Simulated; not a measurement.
## V$_{4}$GaS$_{8}$, first-principles data

V4GaS8:
```xyz
13
Lattice="0.0000 4.7536 4.7536 4.7536 0.0000 4.7536 4.7536 4.7536 0.0000" Properties=species:S:1:pos:R:3 pbc="T T T"
V      3.7658     3.7658     5.7414
V      3.7658     5.7414     3.7658
V      5.7414     3.7658     3.7658
V      5.7414     5.7414     5.7414
Ga     0.0000     0.0000     0.0000
S      6.0617     6.0617     8.1991
S      6.0617     8.1991     6.0617
S      8.1991     6.0617     6.0617
S      8.1991     8.1991     8.1991
S      5.9945     5.9945     3.5128
S      5.9945     3.5128     5.9945
S      3.5128     5.9945     5.9945
S      3.5128     3.5128     3.5128
```

Space group F-43m (No. 216); conventional cell a = 9.5072 Å, b = 9.5072 Å, c = 9.5072 Å, α = 90.00°, β = 90.00°, γ = 90.00°.

Method: PBEsol in a plane-wave PAW code. Structure relaxed to zero pressure with the same functional. Other levels are named where they apply.

**Cell and energy**

Volume per atom: 16.53 Å³
Density: 4.10 g/cm³
Formation energy from the elements (no fitted shifts): -1.00 eV/atom

**Electronic structure**

* **Electronic character**: metallic (no gap)
* **Density of states at the Fermi level**: 0.66 states/eV per atom (mean over ±0.08 eV)

**Magnetism**

- Magnetic order = non-magnetic (starting moments vanished)

**Mechanics**

Elastic constants (relaxed ions, GPa): C11 = 147, C12 = 61.0, C44 = 57.4
Mechanical stability: stable (all eigenvalues of C positive)
Hill bulk and shear moduli: 89.8 and 51.2 GPa
Young's modulus: 129 GPa
Poisson's ratio: 0.26
Debye temperature from the elastic constants: 459 K

The first step of the workflow began from a Materials Project structure, measured or hypothetical; the Crystallography Open Database files this formula in space group No. 216, but the cells were not matched. Whether it is the stable phase at ambient conditions was not checked. The cell was relaxed with PBEsol under the symmetry of its start; whether a distortion lowers the energy is not shown. The workflow began spin-polarised and lost its moments. As this level gives no gap, shear constants depend on the k-mesh and smearing (Fermi–Dirac, 0.1 eV here). The references are the lowest solids computed at this level, not always the standard phases. Scalar-relativistic: spin–orbit coupling is off unless named, which matters more the heavier the elements.

Potentials: the later of the program's two PAW sets.
